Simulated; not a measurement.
AlInZnO$_{4}$:
```yaml
crystal:
  lattice:
    - [3.24126, 0.00000, 0.00000]
    - [-1.62063, 2.80702, 0.00000]
    - [0.00000, 0.00000, 40.00000]
  atoms:
    - { symbol: O, position: [0.00000, 0.00000, 0.58868] }
    - { symbol: Al, position: [0.33333, 0.66667, 0.42330] }
    - { symbol: O, position: [0.33333, 0.66667, 0.46677] }
    - { symbol: Zn, position: [0.66667, 0.33333, 0.58470] }
    - { symbol: O, position: [0.66667, 0.33333, 0.52425] }
    - { symbol: In, position: [0.00000, 0.00000, 0.50101] }
    - { symbol: O, position: [0.00000, 0.00000, 0.41132] }
```
The layer is periodic in x and y and isolated along z.

Relaxed with PBE.

### Question
All from PBE in a plane-wave PAW code, unless another level is named. Give the electronic character.

### Answer
metallic.

### Question
Next, the work function?

### Answer
5.95 from the upper, 3.06 eV from the lower vacuum level.

### Question
Give the gap with spin–orbit coupling.

### Answer
none.

Space group P3m1 (InGaZnO4 single slab-type). The layer was typed in or built on a layer type; whether it exists free-standing was not checked. Symmetry was held in the PBE relaxation; whether a distortion lowers the energy is not shown. Scalar-relativistic: spin–orbit coupling is off unless named, which matters more the heavier the elements.

Potentials: the later of the program's two PAW sets.
